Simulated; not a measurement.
Formation energies at 0 K from PBE in a plane-wave PAW code, against the elements in the same set-up, with no fitted corrections:

```json
[
 {"phase": "YC, rock salt", "ΔH_f (eV/atom)": "0.021"},
 {"phase": "YC2, MoSi2 or CaC2 type", "ΔH_f (eV/atom)": "-0.213"},
 {"phase": "Y2C, R-3m (C on 3a, Y on 6c)", "ΔH_f (eV/atom)": "-0.309"}
]
```

Question: Is Y2C, R-3m (C on 3a, Y on 6c) stable against these phases and the elements?

Answer: The lowest competing mixture is 0.50 YC2 + 0.50 Y (fractions of atoms) at -0.107 eV/atom, so it lies 203 meV/atom below it and is stable within this set. The full set behind this holds at least three quarters of the ordered compounds of these elements in the selection from the Crystallography Open Database that was checked; others could change the result.

Built on a structure type that need not be the filed one of that space group: YC, rock salt. Standing as an ambient phase not checked: Y2C, R-3m (C on 3a, Y on 6c); YC, rock salt; YC2, MoSi2 or CaC2 type. All cells were relaxed under the symmetry of their starts (and spin orders); stability against distortions was not tested throughout. Rows with no word on spin ran without spin polarisation. Scalar-relativistic: spin–orbit coupling is off unless named, which matters more the heavier the elements.

Potentials: the later of the program's two PAW sets.

Formation energies count from the lowest solids of the elements computed at the same level, not from gases.
